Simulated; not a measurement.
# Structure search for KHfAs

Theory: DFT PBE, scalar-relativistic, plane waves, PAW. All cells share a 420 eV cutoff and Γ-centred k meshes spaced at most about 0.3 Å⁻¹ (about 0.25 or finer for metals, 2π included). No spin polarisation.

The zero of energy is the elements' standard structures at the same level; no fitted shifts are applied.

Temperature and zero-point effects are left out. The comparison covers the computed candidates alone. These runs have no spin–orbit coupling, which can matter for Hf. The reference form of As is held partly by dispersion forces, which this level lacks.

Invented guesses were relaxed alike, and ends that match in structure were merged. ΔE counts from the first row. Coordination counts As atoms around Hf and K (those within 1.25 times the shortest such distance or 1.15 times the sum of covalent radii; the shortest distance is added where it is long for a bond). The ends were matched against large subsets of the Crystallography Open Database and the Materials Project, so a missing match doesn't prove that a structure is unreported.

```tsv
#	reached from	type and space group	atoms	Å³/atom	coordination	ΔE (meV/atom)	gap on mesh (eV)	in databases
1	SrLiP type (P-6m2)	P-6m2 (No. 187)	3	34.5	K 6 from 3.9 Å, Hf 3	0	0.00	no match
2	EuAgSb type (P6_3/mmc)	P6_3/mmc (No. 194)	6	35.8	K 6 from 4.0 Å, Hf 3	16	0.00	no match
3	random cell	P4/mmm (No. 123)	3	36.8	K 4, Hf 2	326	0.00	no match
4	PrCuSi type (P-6m2)	P-6m2 (No. 187)	3	24.0	K 6, Hf 6	706	0.00	no match
5	DyNiAs type (P-6m2)	P-6m2 (No. 187)	3	25.3	K 3, Hf 6	745	0.00	no match
```

The lowest: Space group P-6m2 (No. 187), hexagonal, a = 4.519 Å, c = 5.847 Å. K is surrounded by 6 Hf at 3.92 Å and 6 As at 3.92 Å; around Hf lie 3 As at 2.61 Å and 6 K at 3.92 Å; around As lie 3 Hf at 2.61 Å and 6 K at 3.92 Å. Its energy over the elements is +0.02 eV/atom. The formation energy is too near zero to say whether this cell lies below the elements. An observed structure of this formula, if there is one, may be missing.

```yaml
crystal:
  lattice:
    - [4.51879, 0.00000, 0.00000]
    - [-2.25939, 3.91338, 0.00000]
    - [0.00000, 0.00000, 5.84699]
  atoms:
    - { symbol: K, position: [0.66667, 0.33333, 0.00000] }
    - { symbol: Hf, position: [0.00000, 0.00000, 0.50000] }
    - { symbol: As, position: [0.33333, 0.66667, 0.50000] }
```

The second: Space group P6_3/mmc (No. 194), hexagonal, a = 4.509 Å, c = 12.187 Å. Around K lie 6 Hf at 4.01 Å, 6 As at 4.01 Å and 6 K at 4.51 Å; around Hf lie 3 As at 2.60 Å and 6 K at 4.01 Å; around As lie 3 Hf at 2.60 Å and 6 K at 4.01 Å. Counting As atoms around Hf and K, the first has K 6 from 3.9 Å, Hf 3 and the second has K 6 from 4.0 Å, Hf 3. Cells relaxed within their symmetry can be saddle points. Some structure types and database cells were kept out of the candidates from the start, so a known form may be missing.
